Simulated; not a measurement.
# ScGa₃: stiffness from a series of strains

```yaml
crystal:
  lattice:
    - [4.09500, 0.00000, 0.00000]
    - [0.00000, 4.09500, 0.00000]
    - [0.00000, 0.00000, 4.09500]
  atoms:
    - { symbol: Sc, position: [0.00000, 0.00000, 0.00000] }
    - { symbol: Ga, position: [0.00000, 0.50000, 0.50000] }
    - { symbol: Ga, position: [0.50000, 0.00000, 0.50000] }
    - { symbol: Ga, position: [0.50000, 0.50000, 0.00000] }
```

Atoms are numbered in the order listed.

The cell comes from COD entry 1523115, which wasn't checked; take it as a given geometry.

These are results of DFT, LDA, all-electron LAPW, scalar-relativistic, not measurements.

Sampling and basis: a Γ-centred 9×9×9 k mesh, Fermi–Dirac smearing of 0.05 eV, basis error target 1 meV/atom, no spin polarisation.

The strain is applied along the Cartesian axes of the cell as listed (the other components stay zero). Fractional coordinates are held (clamped ions).

σ is the change of stress from the unstrained cell, whose pressure is -5.44 GPa (positive in compression); in σ tension is positive, so slopes are stress–strain coefficients at that pressure. In a metal the k mesh adds noise.

Only quantities that a quadratic follows smoothly over the whole series are listed; rougher ones are left out.

```csv
εxx = εyy,σzz (GPa),σxx (GPa)
-0.0200,-1.37,-3.74
-0.0100,-0.61,-1.80
0.0000,0.00,0.00
0.0200,1.05,3.07
```

Problem. Fit the series and read off the stiffness at zero strain.

Solution. Least-squares fits y = p0 + p1 x + p2 x² to the rows give σzz (GPa): p1 = 60.2, p2 = -430; σxx (GPa): p1 = 170, p2 = -830. So 2 C12 = 60 GPa and C11 + C12 = 170 GPa.

Problem. One run, at εxx = εyy = 0.0100, is withheld. Predict its row.

Solution. The fits give 0.57, 1.61; the run gave 0.54, 1.63.

Time and hardware: 5 timed runs behind this (inputs of 4 atoms) took 53 to 82 s of wall time each (median 80 s), on one thread of Arm Neoverse V1 or Arm Neoverse V2. Launch command: `dft run input.yaml --threads 1 --pin off --max-ram 4096MiB --backend cpu --events-out ev --progress --plain --runs-dir out`. The hosts were shared, so the times are rough. The program was a development build.
